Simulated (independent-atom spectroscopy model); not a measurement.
X-ray reflectivity of ZnO / MgO

Calculated: specular X-ray reflectivity by Parratt recursion with Névot-Croce roughness and Henke factors; no beam divergence or background; θ is the grazing angle of incidence, not 2θ. Photon energy 6930.3 eV; layers from the top.

```csv
layer,density (g/cm³),thickness (nm),roughness of its top (nm)
ZnO,4.77,17.9,0.18
MgO,3.58,substrate,0.39
```

(θ (°), log₁₀ R): (0.100, -0.01), (0.150, -0.01), (0.200, -0.02), (0.250, -0.02), (0.300, -0.04), (0.350, -0.25), (0.400, -0.80), (0.450, -1.48), (0.500, -1.55), (0.550, -1.63), (0.600, -1.90), (0.650, -2.27), (0.700, -2.41), (0.750, -2.37), (0.800, -2.42), (0.850, -2.62), (0.900, -2.89), (0.950, -3.02), (1.000, -2.97), (1.050, -2.96), (1.100, -3.08), (1.150, -3.30), (1.200, -3.47), (1.250, -3.46), (1.300, -3.40), (1.350, -3.44), (1.400, -3.59), (1.450, -3.79), (1.500, -3.86), (1.550, -3.79), (1.600, -3.77), (1.650, -3.85), (1.700, -4.01), (1.750, -4.16), (1.800, -4.15), (1.850, -4.09), (1.900, -4.10), (1.950, -4.20), (2.000, -4.37), (2.050, -4.45)

The reflectivity stays below one half from 0.4° on. Away from its ends the grid shows 5 minima deeper than 0.02 in log₁₀ R, and log₁₀ R is -4.4 at 2.05°.
